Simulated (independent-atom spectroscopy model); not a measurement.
**Ba₂CaTeO₆: ion backscattering**

Material: Ba₂CaTeO₆, density 6.135 g/cm³ (from a cell in the Crystallography Open Database). Calculated for a thin film: kinematic factor at the mean atomic weight, Rutherford cross section in the laboratory frame with L'Ecuyer screening, area = atoms × cross section. Energy loss, isotope splitting and nuclear resonances are left out, resolution is ideal, and atoms about as light as the ion give no peak.

Input settings:

```yaml
task: "rbs"
elements: ["Ba", "Ca", "Te", "O"]
counts: [2, 1, 1, 6]
density: 6.135   # g/cm^3
ion: "He"
ion_energy: 1.0   # MeV
scattering_angle: 120   # deg
```

Conditions: 1 MeV ⁴He ions, scattering angle 120°.

```
energy (keV)  assignment  relative intensity  kinematic factor  cross section (b/sr)
         464           O                 5.8            0.4635                 0.547
         740          Ca                 6.4            0.7403                  3.62
         910          Te                43.2            0.9102                  24.4
         916          Ba               100.0            0.9162                  28.2
```

Task: How do the shares of the listed intensity compare with the atomic fractions?

Result: Ba: 64.3 % of the intensity, 20.0 % of the atoms; Te: 27.8 % of the intensity, 10.0 % of the atoms; Ca: 4.1 % of the intensity, 10.0 % of the atoms; O: 3.7 % of the intensity, 60.0 % of the atoms. The Rutherford cross section grows roughly as Z².
